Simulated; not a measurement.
Formation energies at 0 K from plane-wave PAW r²SCAN, against the elements in the same set-up, with no fitted corrections:

```json
[
 {"phase": "TiAl3, I4/mmm (Al on 2b, Al on 4d, Ti on 2a)", "ΔH_f (eV/atom)": "-0.433"},
 {"phase": "TiAl2, I4_1/amd (Ti on 8e, Al on 8e, Al on 8e)", "ΔH_f (eV/atom)": "-0.473"},
 {"phase": "TiAl, L1₀", "ΔH_f (eV/atom)": "-0.445"}
]
```

Is Ti3Al, P6_3/mmc (Al on 2c, Ti on 6h) stable against these phases and the elements? Estimate its formation energy too.

Its ΔH_f is -0.297 eV/atom. The lowest competing mixture is 0.50 TiAl + 0.50 Ti (fractions of atoms) at -0.223 eV/atom, so it lies 74 meV/atom below it and is stable within this set. The full set behind this holds at least three quarters of the ordered compounds of these elements in the selection from the Crystallography Open Database that was checked; others could change the result.

Standing as an ambient phase not checked: TiAl2, I4_1/amd (Ti on 8e, Al on 8e, Al on 8e). All cells were relaxed under the symmetry of their starts (and spin orders); stability against distortions was not tested throughout. Rows with no word on spin ran without spin polarisation.

Potentials: the later of the program's two PAW sets.

Formation energies count from the lowest solids of the elements computed at the same level: fcc Al and, for Ti, the ω phase (P6/mmm), not the hcp phase found at ambient conditions.
